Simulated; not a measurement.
Nb2H2NO2:
```xyz
7
Lattice="2.9307 0.0000 0.0000 -1.4654 2.5381 0.0000 0.0000 0.0000 42.0000" Properties=species:S:1:pos:R:3 pbc="T T F"
H      0.0000     1.6921    17.1992
O      0.0000     1.6921    18.1680
Nb     1.4654     0.8460    19.6039
N      0.0000     0.0000    21.0000
Nb     0.0000     1.6921    22.3961
O      1.4654     0.8460    23.8320
H      1.4654     0.8460    24.8008
```
The layer is periodic in x and y and isolated along z.

Relaxed with r²SCAN+D4.

### Question
Tabulate the total density of states from r²SCAN+D4 (plane waves, PAW).

### Answer
States/eV per cell of 7 atoms, means over 0.25 eV bins, energy of the bin centre from the Fermi level.

```csv
E (eV),total
-7.85,3.92
-7.60,3.62
-7.35,2.57
-7.10,2.18
-6.85,2.69
-6.60,5.63
-6.35,7.99
-6.10,7.55
-5.85,7.25
-5.60,2.65
-5.35,1.07
-5.10,1.12
-4.85,1.30
-4.60,1.93
-4.35,0.77
-4.10,0.50
-3.85,0.43
-3.60,0.52
-3.35,0.60
-3.10,0.76
-2.85,1.04
-2.60,1.36
-2.35,0.90
-2.10,0.69
-1.85,0.59
-1.60,0.93
-1.35,1.84
-1.10,2.48
-0.85,1.73
-0.60,1.65
-0.35,2.27
-0.10,2.25
0.15,2.24
0.40,3.51
0.65,2.94
0.90,2.76
1.15,2.45
1.40,2.31
1.65,2.23
1.90,2.95
```

Space group P-3m1 (M2XT2 MXene (fcc sites)-type). The layer was typed in or built on a layer type; whether it exists free-standing was not checked. The cell was relaxed with r²SCAN+D4 under the symmetry of its start; its stability against distortions is not shown here. The workflow began spin-polarised and lost its moments. Scalar-relativistic: spin–orbit coupling is off unless named, which matters more the heavier the elements.

Potentials: the later of the program's two PAW sets.
